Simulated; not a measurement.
According to DFT-PBEsol with PAW potentials, WO$_{3}$ in the ReO3 type structure (Pm-3m) relaxes to a = 3.800 Å. W has 6 nearest neighbours from 1.90 Å (octahedral); O has 2 nearest neighbours from 1.90 Å (linear). Against the elements it lies at -205 kJ/mol-atom, with no fitted shifts.

The Kohn–Sham gap is 0.59 eV (indirect). The valence maximum lies at R and the conduction minimum at Γ. HSE06 on the same cell gives 1.72 eV. Gap from PBEsol with spin–orbit coupling: 0.40 eV.

An equation-of-state fit gives a bulk modulus of 247 GPa. The relaxed-ion elastic constants in GPa are C11 = 650, C12 = 46.2, C44 = 69.9. The elastic constants imply a Debye temperature near 600 K. Perturbation theory gives ε∞ = 9.20. Born charges are W +13.22, O -4.41 e. The phonon dispersion is unstable, down to 305i cm⁻¹. Without the LO–TO term the highest mode at Γ lies at 570 cm⁻¹.

The first step of the workflow began from a Materials Project structure, measured or hypothetical; the Crystallography Open Database copy checked does not list it. COD files the formula under space group No. 2, 14, 62, 129, 130, 191. Whether it is the stable phase at ambient conditions was not checked. Symmetry was held in the PBEsol relaxation. The run is not spin-polarised. No Hubbard U is applied. The references are the lowest solids computed at this level, not always the standard phases (solids in place of the gases). Spin–orbit coupling is left out wherever it is not named.

Potentials: the earlier of the program's two PAW sets. The files were generated under PBE; for other functionals the program regenerates the frozen cores, and for LDA and PBEsol the local potential too.
